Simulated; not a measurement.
Problem. Monolayer VSb2Te4 (MnBi2Te4-type, P-3m1 in the vacuum cell, 7 atoms) is relaxed with the unnamed program at the PBE level (PAW). What in-plane lattice and thickness result?

Solution. a = 4.254 Å; 10.56 Å between the outermost nuclei.

Electronic character: metallic. Work function: 3.88 eV. Magnetic order: ferromagnetic. Net moment: 0.43 μB per atom.

The layer was typed in or built on a layer type; whether it exists free-standing was not checked. Symmetry was held in the PBE relaxation; whether a distortion lowers the energy is not shown. Spin order of the final state: ferromagnetic, the only order run, not a proven ground state. The cell computed holds one magnetic atom, so no antiferromagnetic order was within reach. No Hubbard U is applied. Spin–orbit coupling is left out wherever it is not named.

Potentials: the later of the program's two PAW sets.
